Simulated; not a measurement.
**How the vibrations of MnZn change with volume**

The calculation used DFT PBEsol, scalar-relativistic, plane waves, PAW. Settings: 420 eV plane-wave cutoff, Γ-centred 14×14×14 mesh, Gaussian smearing of 0.20 eV. Collinear spin, site moments 2.7, 0.0 μB. Phonons by linear response, acoustic sum rule imposed.

The cell, relaxed at this level:
```
Mn Zn
1.0
     2.93642    0.00000    0.00000
     0.00000    2.93642    0.00000
     0.00000    0.00000    2.93642
Mn Zn
1 1
Direct
  0.00000 0.00000 0.00000
  0.50000 0.50000 0.50000
```

In a metal, frequencies depend on the k mesh and the smearing, soft modes most.


(1) Give the optical frequencies at Γ (cm⁻¹) at the three volumes and the mode Grüneisen parameters.

(2) What pressures hold the two strained cells, and what bulk modulus follows?

Results:

(1)
| 0.98 V | V | 1.02 V | γ | degeneracy |
| --- | --- | --- | --- | --- |
| 261 | 252 | 243 | 1.87 | 3 |

(2) 2.98 GPa at 0.98 V and -2.60 GPa at 1.02 V, so B = −dP/d ln V ≈ 140 GPa.

Wall time of the runs, where recorded: PBEsol single point (2 runs, 2 atoms), 11 s each; PBEsol cell relaxation (2 atoms), 35 s; PBEsol phonon run (3 runs), 79 to 82 s each. They ran on one thread of Arm Neoverse V1. This isn't a like-for-like benchmark. The hosts were shared, so the times are rough. The program was a development build.
